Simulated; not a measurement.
Al3GaN4 in space group P3m1 (No. 156; Pearson symbol hP8) at seven volumes, PBE in a plane-wave PAW code, shape and atoms relaxed at each. One row is withheld.

```
V (Å³/atom)  P (GPa)  gap on the k-mesh (eV)
-----------  -------  ----------------------
9.939          21.44                    3.86
10.266         13.19                    3.62
10.594          6.09                    3.39
10.921         -0.01                    3.17
11.249             ?                       ?
11.577         -9.76                    2.75
11.904        -13.62                    2.55
```

Task: Fit the shown pressures and predict the withheld one.

Result: Third-order Birch–Murnaghan: P = (3/2)B₀(x^(7/2) − x^(5/2))[1 + (3/4)(B′ − 4)(x − 1)] with x = (V₀/V)^(2/3). Least squares on the six rows gives V₀ = 10.921 Å³/atom, B₀ = 188.1 GPa, B′ = 4.04. At V = 11.249, x = 0.9805 and P = -5.24 GPa. The run itself gave -5.25 GPa.

Task: Do the same for the gap.

Result: A parabola in y = ln(V/V₀) gives E_g = 3.17 + (-7.2)y + (1)y² eV; at y = 0.0296 that is 2.96 eV. The run gave 2.95 eV.

The start of the workflow was typed in or built on a structure type; neither database checked (COD, Materials Project) lists it. Whether it is the stable phase at ambient conditions was not checked. The PBE relaxation kept the symmetry of its start; whether a distortion lowers the energy is not shown. Scalar-relativistic: spin–orbit coupling is off unless named, which matters more the heavier the elements.

Potentials: the earlier of the program's two PAW sets.
